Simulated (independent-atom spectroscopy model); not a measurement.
## CePt: microprobe k-ratios

Material: CePt, density 11.705 g/cm³ (from a cell in the Crystallography Open Database). k-ratios are calculated against notional pure-element standards by Monte Carlo with 8000 tracks; absorption is included, secondary fluorescence is not, and H to Be give no line.

Beam 10 keV at normal incidence, take-off angle 52.5°.

```csv
line,mass share (%),k-ratio,k / mass fraction,escaping fraction,mean depth (nm)
Ce Lα,41.8,0.430,1.03,0.96,58
Pt Mα,58.2,0.523,0.90,0.83,80
```

Run: 0.43 s of CPU time on 1 thread of Intel(R) Xeon(R) Processor @ 2.60GHz (shared host), peak memory 0.87 GiB. The time includes the standards where they had not yet been cached.
